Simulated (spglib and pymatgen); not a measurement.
## ZnS structure problem

A powder of ZnS is trigonal.

Simulated powder pattern, Mo Kα, λ = 0.71073 Å (kinematic, ideal powder, no thermal factors, no anomalous dispersion; the 18 strongest lines at most, above 1 %, up to 2θ = 45°):

```
2θ (°)  I/Imax (%)
------  ----------
12.98          100
13.11           59
13.44           46
14.01           12
14.67           13
15.42           14
21.13           41
21.51           80
22.22           26
24.48           14
25.21           16
25.27           56
25.65           12
30.33           13
33.37           12
37.49           13
37.72           13
40.09           12
```

Problem. Index the lines and give the lattice centring and cell parameters.

Solution. Centring P, a = b = 3.808 Å, c = 31.136 Å, α = β = 90.00°, γ = 120.00°. Lines: 12.98° (0 1 -1 3)+(1 0 -1 3), 13.11° (0 0 0 10), 13.44° (0 1 -1 4)+(1 0 -1 4), 14.01° (1 0 -1 5)+(0 1 -1 5), 14.67° (1 0 -1 6)+(0 1 -1 6), 15.42° (1 0 -1 7)+(0 1 -1 7), 21.13° (0 1 -1 13)+(1 0 -1 13), 21.51° (1 1 -2 0), 22.22° (0 1 -1 14)+(1 0 -1 14), 24.48° (1 0 -1 16)+(0 1 -1 16), 25.21° (2 0 -2 3)+(0 2 -2 3), 25.27° (1 1 -2 10), 25.65° (1 0 -1 17)+(0 1 -1 17), 30.33° (2 0 -2 13)+(0 2 -2 13), 33.37° (1 2 -3 3)+(2 1 -3 3), 37.49° (1 2 -3 13)+(2 1 -3 13), 37.72° (3 0 -3 0), 40.09° (3 0 -3 10)+(0 3 -3 10). The structure behind the pattern has space group P3m1 (No. 156); the lines alone need not fix it.

The structure is the DFT-relaxed one (GGA, GGA+U or r2SCAN) of Materials Project entry mp-557308. Analysis: spglib and pymatgen, 0.01 Å.
